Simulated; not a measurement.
# AcPtSi (BaPtSb-type structure)

The computed numbers are results of PBEsol, scalar-relativistic (no spin polarisation) in a plane-wave PAW code at 600 eV, Γ-centred 8×8×8 mesh, 0.05 eV Gaussian smearing. The datasets are the program's generated set soft_2.

```
CELL_PARAMETERS angstrom
4.21323 0.00000 0.00000
-2.10662 3.64877 0.00000
0.00000 0.00000 4.55213
ATOMIC_POSITIONS crystal
Ac 0.00000 0.00000 0.00000
Pt 0.66667 0.33333 0.50000
Si 0.33333 0.66667 0.50000
```

The structure was built from a prototype; whether the compound forms in it isn't claimed.

The cell above was scaled in volume, and shape and atoms were relaxed at each volume within its symmetry. Energies are counted from the cell above.

```csv
V (Å³/atom),ΔE (meV/atom),P from the stress (GPa)
22.394,13.32,4.70
22.860,3.24,2.23
23.327,0.00,0.00
23.793,2.91,-2.00
24.260,11.37,-3.80
```

**Question.** Do the energies and the pressures agree? Compare −ΔE/ΔV between neighbouring points (1 meV/Å³ = 0.1602 GPa) with the mean of their pressures.

**Answer.** 
```json
{"interval (Å³/atom)": "22.39 to 22.86", "−ΔE/ΔV (GPa)": "3.5", "mean P (GPa)": "3.5"}
{"interval (Å³/atom)": "22.86 to 23.33", "−ΔE/ΔV (GPa)": "1.1", "mean P (GPa)": "1.1"}
{"interval (Å³/atom)": "23.33 to 23.79", "−ΔE/ΔV (GPa)": "-1.0", "mean P (GPa)": "-1.0"}
{"interval (Å³/atom)": "23.79 to 24.26", "−ΔE/ΔV (GPa)": "-2.9", "mean P (GPa)": "-2.9"}
```
They differ by 0.01 GPa at most.

**Question.** What do the two routes give for V0, B0 and B0′?

**Answer.** A third-order Birch–Murnaghan fit of the energies: V0 = 23.33 Å³/atom, B0 = 106 GPa, B0′ = 4.2. A polynomial of P in ln V, with B = −dP/d ln V at P = 0: V0 = 23.33 Å³/atom, B0 = 106 GPa, B0′ = 4.2.

B0·V0 = 105.5 GPa × 23.33 Å³ = 15.37 eV/atom sets the scale: near the minimum ΔE ≈ ½ B0 V0 x², with x = V/V0 − 1, and a pressure of 1.1 GPa squeezes the volume by about 1 %. At the ends of the curve: x = −4.0 % predicts 12.4 meV/atom and the run gives 13.3; x = +4.0 % predicts 12.2 meV/atom and the run gives 11.4. The lopsidedness is anharmonic: atoms resist being pushed together more than being pulled apart.

Scalar-relativistic only: spin–orbit splittings of the heavy atoms' levels are missing. The cell is a metal with an odd number of electrons, and spin polarisation wasn't tried.

Wall times with 3 atoms in the input, where recorded: PBEsol fixed-volume relaxation (4 runs), 26 to 33 s each; PBEsol single point, 50 s. They ran on 4 threads (processor not recorded). Launch command: `dft run input.yaml --threads 4 --pin off --max-ram 4096MiB --backend cpu --events-out ev --progress --plain --runs-dir out`. This isn't a like-for-like benchmark. The program was a development build.
